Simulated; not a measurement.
Here is the system:

Ga2PN:
```
Ga2PN
1.0
    3.50306     0.00000     0.00000
   -1.75153     3.03374     0.00000
    0.00000     0.00000     5.84365
Ga P N
2 1 1
Cartesian
  0.00000   0.00000   2.72559
  1.75153   1.01125   0.23197
  0.00000   0.00000   5.08183
  1.75153   1.01125   2.18699
```

This is the PBEsol-relaxed structure.

**Question.** All from the unnamed program at the PBEsol level (PAW), unless another level is named. Predict the electronic character.

**Answer.** metallic (no gap).

**Question.** Next, the formation energy from the elements (no fitted shifts)?

**Answer.** -0.22 eV/atom.

**Question.** What about the density of states at the Fermi level?

**Answer.** 0.09 states/eV per atom (mean over ±0.08 eV).

**Question.** What about the gap with spin–orbit coupling?

**Answer.** none (metallic).

Space group P3m1. The start of the workflow was typed in or built on a structure type; neither database checked (COD, Materials Project) lists it. Whether it is the stable phase at ambient conditions was not checked. Symmetry was held in the PBEsol relaxation; its stability against distortions is not shown here. The references are the lowest solids computed at this level, not always the standard phases (solids in place of the gases). Scalar-relativistic: spin–orbit coupling is off unless named, which matters more the heavier the elements.

Potentials: the earlier of the program's two PAW sets. The files were generated under PBE; for other functionals the program regenerates the frozen cores, and for LDA and PBEsol the local potential too.
